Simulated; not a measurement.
CrCuO₂ (C2/m) was relaxed and computed twice (plane waves, PAW), once with PBE and once with PBEsol.

```
                                                                                                         run 1                                                               run 2
-------------------------------  -----------------------------------------------------------------------------  ------------------------------------------------------------------
cell                             a = 4.9267 Å, b = 2.9570 Å, c = 5.9513 Å, α = 90.00°, β = 105.13°, γ = 90.00°  a = 5.082 Å, b = 3.009 Å, c = 6.000 Å, α = γ = 90.00°, β = 105.81°
gap (eV)                                                                                                  1.16                                                                1.32
ΔH_f (eV/atom)                                                                                           -1.40                                                               -1.41
B₀ by P(V) fit (GPa)                                                                                       139                                                                 134
electron conductivity mass (mₑ)                                                                           0.91                                                                0.88
spin order and moments (μB)                       antiferromagnetic; net 0.00 per atom; largest site about 2.7        antiferromagnetic; net 0.00 per atom; largest site about 2.8
```

Problem. Which run used which functional?

Solution. Run 1 is PBEsol, run 2 is PBE.

Spin orders computed, not proven ground states: CrCuO2, C2/m (Cu on 2a, Cr on 2d, O on 4i) with PBEsol antiferromagnetic; CrCuO2, C2/m (Cu on 2a, Cr on 2d, O on 4i) with PBE antiferromagnetic. All cells were relaxed under the symmetry of their starts (and spin orders); stability against distortions was not tested throughout. No Hubbard U is applied.

Potentials: the later of the program's two PAW sets.

The program is a plane-wave DFT code.

Formation energies count from the lowest solids of the elements computed at the same level, not from gases.
